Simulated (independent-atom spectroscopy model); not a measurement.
Calculated for a thin film: kinematic factor at the mean atomic weight, Rutherford cross section in the laboratory frame with L'Ecuyer screening, area = atoms × cross section. Energy loss, isotope splitting and nuclear resonances are left out, resolution is ideal, and atoms about as light as the ion give no peak. Conditions: 1 MeV ⁴He ions, scattering angle 120°.

**Question.** Which composition gives this spectrum?

```
energy (keV)  relative intensity
         686                10.5
         914                62.2
         933               100.0
```

In this model the signal per atom, relative to the largest, is 0.0527 for the peak at 686, 0.622 for the peak at 914, 1.00 for the peak at 933.

A. Cs₂YbS
B. CsYbS₂
C. Cs₂Yb₂S
D. Cs₂Yb₃S₄

**Answer.** B. Assignments: 686 S, 914 Cs, 933 Yb. Intensity over signal per atom gives S 10.5/0.0527 ≈ 200, Cs 62.2/0.622 ≈ 100, Yb 100.0/1.00 ≈ 100, in the ratio 2 : 1 : 1.
